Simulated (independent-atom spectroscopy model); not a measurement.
## X-ray reflectivity of CoSi₂ / B₄C / AlAs / SrTiO₃

Model calculation of the specular X-ray reflectivity by Parratt recursion with Névot-Croce roughness and Henke factors; no beam divergence or background; θ is the grazing angle of incidence, not 2θ. Photon energy 10000 eV; layers from the top.

```
 layer  density (g/cm³)  thickness (nm)  roughness of its top (nm)
 CoSi₂             4.82            9.73                       0.66
   B₄C             2.33            2.87                       0.62
  AlAs             3.29            54.2                       0.22
SrTiO₃             5.12       substrate                       0.75
```

| θ (°) | log₁₀ R |
| --- | --- |
| 0.06 | -0.01 |
| 0.07 | -0.01 |
| 0.08 | -0.02 |
| 0.09 | -0.02 |
| 0.1 | -0.02 |
| 0.11 | -0.02 |
| 0.12 | -0.03 |
| 0.13 | -0.03 |
| 0.14 | -0.03 |
| 0.15 | -0.04 |
| 0.16 | -0.04 |
| 0.17 | -0.05 |
| 0.18 | -0.06 |
| 0.19 | -0.07 |
| 0.2 | -0.13 |
| 0.21 | -0.12 |
| 0.22 | -0.86 |
| 0.23 | -0.13 |
| 0.24 | -0.39 |
| 0.25 | -0.26 |
| 0.26 | -0.30 |
| 0.27 | -0.71 |
| 0.28 | -0.77 |
| 0.29 | -0.55 |
| 0.3 | -0.64 |
| 0.31 | -0.98 |
| 0.32 | -1.10 |
| 0.33 | -0.92 |
| 0.34 | -0.95 |
| 0.35 | -1.23 |
| 0.36 | -1.60 |
| 0.37 | -1.49 |
| 0.38 | -1.39 |
| 0.39 | -1.56 |
| 0.4 | -2.07 |
| 0.41 | -2.52 |
| 0.42 | -2.15 |
| 0.43 | -2.12 |
| 0.44 | -2.56 |
| 0.45 | -6.07 |
| 0.46 | -2.74 |
| 0.47 | -2.46 |
| 0.48 | -2.70 |
| 0.49 | -3.32 |
| 0.5 | -2.65 |
| 0.51 | -2.26 |
| 0.52 | -2.20 |
| 0.53 | -2.39 |
| 0.54 | -2.60 |
| 0.55 | -2.41 |
| 0.56 | -2.18 |
| 0.57 | -2.14 |
| 0.58 | -2.29 |
| 0.59 | -2.51 |
| 0.6 | -2.51 |
| 0.61 | -2.34 |
| 0.62 | -2.29 |
| 0.63 | -2.40 |
| 0.64 | -2.66 |
| 0.65 | -2.84 |

The reflectivity stays below one half from 0.26° on. Away from its ends the grid shows 10 minima deeper than 0.02 in log₁₀ R, and log₁₀ R is -2.8 at 0.65°.
